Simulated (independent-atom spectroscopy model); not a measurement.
# X-ray reflectivity of SnO₂ / NiO / LiNbO₃ / Bi₂Se₃ / InP

Calculated: specular X-ray reflectivity by Parratt recursion with Névot-Croce roughness and Henke factors; no beam divergence or background; θ is the grazing angle of incidence, not 2θ. Photon energy 8047.8 eV; layers from the top.

| layer | density (g/cm³) | thickness (nm) | roughness of its top (nm) |
| --- | --- | --- | --- |
| SnO₂ | 6.84 | 2.09 | 0.7 |
| NiO | 6.66 | 2.5 | 0.7 |
| LiNbO₃ | 4.25 | 27.7 | 0.83 |
| Bi₂Se₃ | 6.19 | 38.3 | 0.52 |
| InP | 4.81 | substrate | 0.76 |

```csv
θ (°),log₁₀ R
0.06,-0.01
0.07,-0.01
0.08,-0.01
0.09,-0.02
0.1,-0.02
0.11,-0.02
0.12,-0.02
0.13,-0.02
0.14,-0.03
0.15,-0.03
0.16,-0.03
0.17,-0.03
0.18,-0.04
0.19,-0.04
0.2,-0.04
0.21,-0.04
0.22,-0.05
0.23,-0.05
0.24,-0.06
0.25,-0.06
0.26,-0.07
0.27,-0.09
0.28,-0.11
0.29,-0.17
0.3,-0.47
0.31,-0.49
0.32,-0.33
0.33,-0.44
0.34,-0.65
0.35,-0.87
0.36,-1.00
0.37,-0.88
0.38,-0.82
0.39,-0.84
0.4,-0.88
0.41,-0.91
0.42,-1.00
0.43,-1.15
0.44,-1.30
0.45,-1.33
0.46,-1.32
0.47,-1.33
0.48,-1.35
0.49,-1.34
0.5,-1.31
0.51,-1.33
0.52,-1.41
0.53,-1.54
0.54,-1.65
0.55,-1.71
```

The reflectivity stays below one half from 0.3° on. Away from its ends the grid shows 3 minima deeper than 0.02 in log₁₀ R, and log₁₀ R is -1.7 at 0.55°.
